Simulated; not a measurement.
Stress against strain in Y2C

```yaml
crystal:
  lattice:
    - [1.81242, 1.04640, 5.98800]
    - [-1.81242, 1.04640, 5.98800]
    - [0.00000, -2.09280, 5.98800]
  atoms:
    - { symbol: Y, position: [0.25793, 0.25793, 0.25793] }
    - { symbol: Y, position: [0.74207, 0.74207, 0.74207] }
    - { symbol: C, position: [0.00000, 0.00000, 0.00000] }
```

Atom numbers follow the list: Y1, Y2, C3.

The cell comes from COD entry 1531888, which wasn't checked; take it as a given geometry.

Method: DFT, PBEsol, all-electron LAPW, scalar-relativistic.

Settings: a Γ-centred 11×11×11 k mesh, Fermi–Dirac smearing of 0.05 eV, basis error target 1 meV/atom, no spin polarisation.

The strain is applied along the Cartesian axes of the cell as listed (the other components stay zero). Fractional coordinates are held (clamped ions).

σ is the change of stress from the unstrained cell, whose pressure is -2.85 GPa (positive in compression); in σ tension is positive, so slopes are stress–strain coefficients at that pressure. In a metal the k mesh adds noise.

Only quantities that a quadratic follows smoothly over the whole series are listed; rougher ones are left out.

| εzz | σzz (GPa) | σxx (GPa) |
| --- | --- | --- |
| -0.0200 | -3.51 | -0.79 |
| -0.0100 | -1.74 | -0.37 |
| 0.0000 | 0.00 | 0.00 |
| 0.0200 | 3.39 | 0.62 |

Task: Fit the series and read off the stiffness at zero strain.

Result: Least-squares fits y = p0 + p1 x + p2 x² to the rows give σzz (GPa): p1 = 172, p2 = -150; σxx (GPa): p1 = 35.2, p2 = -220. So C33 = 172 GPa and C13 = 35 GPa, for these axes.

Task: One run, at εzz = 0.0100, is withheld. Predict its row.

Result: The fits give 1.71, 0.33; the run gave 1.71, 0.33.

Run times: 5 timed runs behind this (inputs of 3 atoms) needed 79 to 92 s of wall time each (median 80 s), on one thread of Arm Neoverse V2. Launch command: `dft run input.yaml --threads 1 --pin off --max-ram 4096MiB --backend cpu --events-out ev --progress --plain --runs-dir out`. The hosts were shared, and the program was a development build.
